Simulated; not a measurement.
## Te$_{2}$Ru, a database entry at a rescaled volume

```xyz
6
Lattice="5.3250 0.0000 0.0000 0.0000 6.4449 0.0000 0.0000 0.0000 4.0372" Properties=species:S:1:pos:R:3 pbc="T T T"
Ru    0.0000    0.0000    0.0000
Ru    2.6625    3.2224    2.0186
Te    1.1614    2.3691    0.0000
Te    4.1636    4.0757    0.0000
Te    3.8239    0.8533    2.0186
Te    1.5011    5.5916    2.0186
```

The numbers come from plane-wave PAW DFT: PBE, no spin polarisation, 420 eV, 7×5×8 Γ-centred k points, fermi-dirac occupations (width 0.1 eV). Nothing was relaxed.

**Question.** Which orbitals make up the band edges?

**Answer.** Within 0.7 eV of the edges, the states project mainly on Ru d (50 %) and Te p (45 %) below the gap and on Ru d (46 %) and Te p (40 %) above it.

**Question.** Is there a gap, and of what kind?

**Answer.** The gap is 0.28 eV, indirect (the least direct gap found is 1.05 eV). A semilocal functional usually gives too small a gap.

**Question.** Which atom feels the largest force, and which way?

**Answer.** The largest is on Te5 (and as large on other atoms): 0.20 eV/Å, components (0.18, 0.09, 0.00). It makes 90° with the line to a nearest neighbour, Ru2 at 2.64 Å.

**Question.** Which element gives electrons and which takes them?

**Answer.** Bader charges in e: Te +0.06, Ru -0.12. In the mean Te gives up most and Ru takes most.

**Question.** Is the cell too large or too small?

**Answer.** The pressure is 1.6 GPa (compression positive), so with the atoms held at these fractions the cell would first expand.

**Question.** Describe some of the short contacts.

**Answer.** Ru–Te at 2.64 Å: least valence density 0.47 e/Å³ and ELF 0.37 there. Te–Te at 2.88 Å: least valence density 0.40 e/Å³ and ELF 0.69 there, a shared, covalent-like contact. These are pseudo-fields; inside the PAW spheres they differ from the all-electron ones.

**Question.** What is the formation energy?

**Answer.** -0.31 eV an atom against the elements' usual phases (free molecules for gases, crystals otherwise, with no correction for O₂ or N₂), so it is bound against them; other compounds may still compete. Relaxing would lower it.

Origin: a database entry at a rescaled volume. Caveats: no spin-orbit coupling, which can shift this gap by tenths of an eV.

The run behind this (6 atoms in its input) needed 98 s (wall time) on one thread (processor not recorded). The program was a development build.
